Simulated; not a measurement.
Polymorphs of GeRh, each relaxed with plane-wave PAW PBE:

A: P6/mmm, a = 5.4172 Å, b = 5.4172 Å, c = 3.9975 Å, α = 90.00°, β = 90.00°, γ = 120.00°

B: CsCl type (Pm-3m), a = b = c = 3.0763 Å, α = β = γ = 90.00°

C: rock salt (Fm-3m), a = 5.0614 Å, b = 5.0614 Å, c = 5.0614 Å, α = 90.00°, β = 90.00°, γ = 90.00°

D: Cmcm, a = 2.906 Å, b = 10.252 Å, c = 4.055 Å, α = 90.00°, β = 90.00°, γ = 90.00°

E: I4_1md, a = 3.484 Å, b = 3.484 Å, c = 10.097 Å, α = 90.00°, β = 90.00°, γ = 90.00°

F: NiAs type (P6_3/mmc), a = b = 3.656 Å, c = 5.593 Å, α = β = 90.00°, γ = 120.00°

Problem. Order them by energy per atom at 0 K (lowest first) at the level PBE.

Solution. F (+0 meV/atom), E (+49 meV/atom), A (+101 meV/atom), D (+117 meV/atom), B (+177 meV/atom), C (+342 meV/atom)

Constructed cells (a structure type filled with these elements, in neither database checked): A; B; C; D; E; F. All cells were relaxed under the symmetry of their starts (and spin orders); stability against distortions was not tested throughout. Rows with no word on spin ran without spin polarisation. Spin–orbit coupling is left out wherever it is not named.

Energies hold the estimated change up to a 700 eV cutoff; steps of a few meV lie near the error of the meshes.

Potentials: the later of the program's two PAW sets.
